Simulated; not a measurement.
Task: MoPt$_{2}$ in space group Immm (No. 71; Mo on 2a, Pt on 4i) is relaxed with r²SCAN (plane waves, PAW). What lattice parameters of the conventional cell result?

Result: a = 2.758 Å, b = 3.956 Å, c = 8.308 Å.

Task: Give the free coordinates with the occupied sites.

Result: In one choice of origin and axes:

| atom | site | symmetry | x | y | z |
|---|---|---|---|---|---|
| Mo | 2a | mmm | 0.0000 | 0.0000 | 0.0000 |
| Pt | 4i | mm2 | 0.0000 | 0.0000 | 0.3367 |

The workflow started from a Materials Project entry (that database holds measured and hypothetical structures alike); the Crystallography Open Database files this formula in space group No. 71, but the cells were not matched. Whether it is the stable phase at ambient conditions was not checked. Symmetry was held in the r²SCAN relaxation; whether a distortion lowers the energy is not shown. The run is not spin-polarised. Axis ratios of metals converge slowly with the k-mesh, so a and c are less sure than the volume. Scalar-relativistic: spin–orbit coupling is off unless named, which matters more the heavier the elements.

Potentials: the later of the program's two PAW sets.
